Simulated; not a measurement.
Geometry optimisation: input, command and trajectory.

```yaml
crystal:
  lattice:
    - [6.2842059724, 0.0, 0.0]
    - [0.0, 6.2842059724, 0.0]
    - [0.0, 0.0, 6.2842059724]
  atoms:
    - { symbol: Te, position: [0.0, 0.5, 0.25] }
    - { symbol: Te, position: [0.0, 0.5, 0.75] }
    - { symbol: Te, position: [0.25, 0.0, 0.5] }
    - { symbol: Te, position: [0.75, 0.0, 0.5] }
    - { symbol: Te, position: [0.5, 0.75, 0.0] }
    - { symbol: Te, position: [0.5, 0.25, 0.0] }
    - { symbol: S, position: [0.0, 0.0, 0.0] }
    - { symbol: S, position: [0.5, 0.5, 0.5] }
basis:
  ecutwfc: 420
kpoints:
  mp_grid: { grid: [4, 4, 4] }
hamiltonian:
  xc: pbe
scf:
  occupations: { method: gaussian, width: 0.1 }
  lower_state_search: "off"
output:
  forces: true
  stress: true
  eigenvalues: true
relax:
  adjacent_minimum: "off"
  f_tol: 0.04
  max_steps: 70
  cell: { stress_tol: 0.4 }
```

```bash
dft run input.yaml --threads 1 --pin off --max-ram 2560MiB --backend cpu --events-out ev --progress --plain --runs-dir out
```

Theory: DFT PBE, scalar-relativistic, plane waves, PAW.

Of 5 frames 5 are shown, positions in Å and forces in eV/Å; the SCF threshold varies from step to step. Steps run on the plane waves of an earlier cell, with a Pulay correction in the pressure. The basis is chosen afresh for the last frame, the zero of the energies, and at times for earlier ones too; energy and pressure step there, also at an unchanged geometry.

```xyz
8
Lattice="6.2842 0.0000 0.0000 0.0000 6.2842 0.0000 0.0000 0.0000 6.2842" Properties=species:S:1:pos:R:3:forces:R:3 pbc="T T T" step=1 free_energy_over_end_meV_per_atom=110.77 pressure_GPa=-6.12
Te    0.0000    3.1421    1.5711    0.0000    0.0000    0.0000
Te    0.0000    3.1421    4.7132    0.0000    0.0000    0.0000
Te    1.5711    0.0000    3.1421    0.0000    0.0000    0.0000
Te    4.7132    0.0000    3.1421    0.0000    0.0000    0.0000
Te    3.1421    4.7132    0.0000    0.0000    0.0000    0.0000
Te    3.1421    1.5711    0.0000    0.0000    0.0000    0.0000
S     0.0000    0.0000    0.0000    0.0000    0.0000    0.0000
S     3.1421    3.1421    3.1421    0.0000    0.0000    0.0000
8
Lattice="5.9779 0.0000 0.0000 0.0000 5.9779 0.0000 0.0000 0.0000 5.9779" Properties=species:S:1:pos:R:3:forces:R:3 pbc="T T T" step=2 free_energy_over_end_meV_per_atom=1.54 pressure_GPa=-1.12
Te    0.0000    2.9889    1.4945    0.0000    0.0000    0.0000
Te    0.0000    2.9889    4.4834    0.0000    0.0000    0.0000
Te    1.4945    0.0000    2.9889    0.0000    0.0000    0.0000
Te    4.4834    0.0000    2.9889    0.0000    0.0000    0.0000
Te    2.9889    4.4834    0.0000    0.0000    0.0000    0.0000
Te    2.9889    1.4945    0.0000    0.0000    0.0000    0.0000
S     0.0000    0.0000    0.0000    0.0000    0.0000    0.0000
S     2.9889    2.9889    2.9889    0.0000    0.0000    0.0000
8
Lattice="5.9171 0.0000 0.0000 0.0000 5.9171 0.0000 0.0000 0.0000 5.9171" Properties=species:S:1:pos:R:3:forces:R:3 pbc="T T T" step=3 free_energy_over_end_meV_per_atom=-0.28 pressure_GPa=0.49
Te    0.0000    2.9586    1.4793    0.0000    0.0000    0.0000
Te    0.0000    2.9586    4.4378    0.0000    0.0000    0.0000
Te    1.4793    0.0000    2.9586    0.0000    0.0000    0.0000
Te    4.4378    0.0000    2.9586    0.0000    0.0000    0.0000
Te    2.9586    4.4378    0.0000    0.0000    0.0000    0.0000
Te    2.9586    1.4793    0.0000    0.0000    0.0000    0.0000
S     0.0000    0.0000    0.0000    0.0000    0.0000    0.0000
S     2.9586    2.9586    2.9586    0.0000    0.0000    0.0000
8
Lattice="5.9347 0.0000 0.0000 0.0000 5.9347 0.0000 0.0000 0.0000 5.9347" Properties=species:S:1:pos:R:3:forces:R:3 pbc="T T T" step=4 free_energy_over_end_meV_per_atom=-0.59 pressure_GPa=0.00
Te    0.0000    2.9673    1.4837    0.0000    0.0000    0.0000
Te    0.0000    2.9673    4.4510    0.0000    0.0000    0.0000
Te    1.4837    0.0000    2.9673    0.0000    0.0000    0.0000
Te    4.4510    0.0000    2.9673    0.0000    0.0000    0.0000
Te    2.9673    4.4510    0.0000    0.0000    0.0000    0.0000
Te    2.9673    1.4837    0.0000    0.0000    0.0000    0.0000
S     0.0000    0.0000    0.0000    0.0000    0.0000    0.0000
S     2.9673    2.9673    2.9673    0.0000    0.0000    0.0000
8
Lattice="5.9347 0.0000 0.0000 0.0000 5.9347 0.0000 0.0000 0.0000 5.9347" Properties=species:S:1:pos:R:3:forces:R:3 pbc="T T T" step=5 free_energy_over_end_meV_per_atom=0.00 pressure_GPa=-0.01
Te    0.0000    2.9673    1.4837    0.0000    0.0000    0.0000
Te    0.0000    2.9673    4.4510    0.0000    0.0000    0.0000
Te    1.4837    0.0000    2.9673    0.0000    0.0000    0.0000
Te    4.4510    0.0000    2.9673    0.0000    0.0000    0.0000
Te    2.9673    4.4510    0.0000    0.0000    0.0000    0.0000
Te    2.9673    1.4837    0.0000    0.0000    0.0000    0.0000
S     0.0000    0.0000    0.0000    0.0000    0.0000    0.0000
S     2.9673    2.9673    2.9673    0.0000    0.0000    0.0000
```

The start puts this composition into another compound's structure type, which needn't suit it. At the end the space group is Pm-3n (tolerance 0.05 Å).

It took 55 s on 1 thread of Intel(R) Xeon(R) Platinum 8488C (Sapphire Rapids), on a shared host, peak memory 0.56 GiB.

The k mesh is coarse.